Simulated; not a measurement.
Total density of states per atom from PBEsol in a plane-wave PAW code, in 0.25 eV bins, energy from the Fermi level:

```
E (eV) | states/eV/atom
    -7.85 | ## 0.17
    -7.60 | ### 0.21
    -7.35 | ##### 0.37
    -7.10 | ######### 0.72
    -6.85 | ########## 0.75
    -6.60 | ############ 0.90
    -6.35 | ############# 1.02
    -6.10 | ################# 1.31
    -5.85 | ################# 1.32
    -5.60 | ########## 0.80
    -5.35 | ############## 1.10
    -5.10 | ######################## 1.86
    -4.85 | ########################### 2.08
    -4.60 | ################## 1.45
    -4.35 | ############### 1.20
    -4.10 | ################### 1.47
    -3.85 | ############################# 2.27
    -3.60 | ################ 1.25
    -3.35 | ########## 0.78
    -3.10 | ######### 0.67
    -2.85 | ######### 0.69
    -2.60 | ###### 0.48
    -2.35 | ##### 0.42
    -2.10 | ########## 0.75
    -1.85 | ################ 1.26
    -1.60 | ################## 1.41
    -1.35 | ###################### 1.75
    -1.10 | ####################### 1.83
    -0.85 | ########################### 2.11
    -0.60 | ############################## 2.35
    -0.35 | ################# 1.36
    -0.10 | ############### 1.21
     0.15 | #################### 1.60
     0.40 | ########### 0.86
     0.65 | ######### 0.73
     0.90 | ########## 0.77
     1.15 | ####### 0.55
     1.40 | ##### 0.38
     1.65 | #### 0.30
     1.90 | #### 0.29
     2.15 | ### 0.27
     2.40 | ### 0.27
     2.65 | ### 0.26
     2.90 | ### 0.26
     3.15 | ### 0.25
     3.40 | ### 0.25
     3.65 | ### 0.25
     3.90 | ### 0.24
     4.15 | ### 0.23
     4.40 | ### 0.23
     4.65 | ### 0.23
```

**Question.** Which of these materials gives this?
A) AlPt3C, anti-perovskite
B) Ir, fcc (Cu type)
C) IrPt, CsCl type
D) TePt, Pmma (Pt on 2e, Te on 2f)

**Answer.** C, IrPt, CsCl type. Within 0.5 eV of the Fermi level: Ir 5d 60 %, Pt 5d 32 %. Projections are on Löwdin-orthogonalised atomic valence shells; empty p or d shells of many metals are not among them.

Space group Pm-3m (CsCl type). The start of the workflow was typed in or built on a structure type; neither database checked (COD, Materials Project) lists it. Its standing as an ambient phase is unchecked. The cell was relaxed with PBEsol under the symmetry of its start. At this level the phase is mechanically unstable. The run is not spin-polarised. Its formation energy is positive at this level. Spin–orbit coupling is left out wherever it is not named.

Potentials: the earlier of the program's two PAW sets. The files were generated under PBE; for other functionals the program regenerates the frozen cores, and for LDA and PBEsol the local potential too.
